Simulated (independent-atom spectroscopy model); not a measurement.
k-ratios are calculated against notional pure-element standards by Monte Carlo with 8000 tracks; absorption is included, secondary fluorescence is not, and H to Be give no line.

**Question.** At 20 keV and take-off angle 40° a compound of density 5.906 g/cm³ gives the k-ratios Y Lα 0.391, Ge Lα 0.358. It holds only these elements. What is its simplest formula?

**Answer.** The composition follows by iterating the matrix correction: YGe, with mass fractions Y 55.0 %, Ge 45.0 %. The matrix corrections, mass fraction over k-ratio, are Y 1.41, Ge 1.26; the escaping fractions of the generated X-rays are Y 0.51, Ge 0.47.

Run: 0.70 s of CPU time on 1 thread of Intel(R) Xeon(R) Processor @ 2.60GHz (shared host), peak memory 0.87 GiB. The time includes the standards where they had not yet been cached.
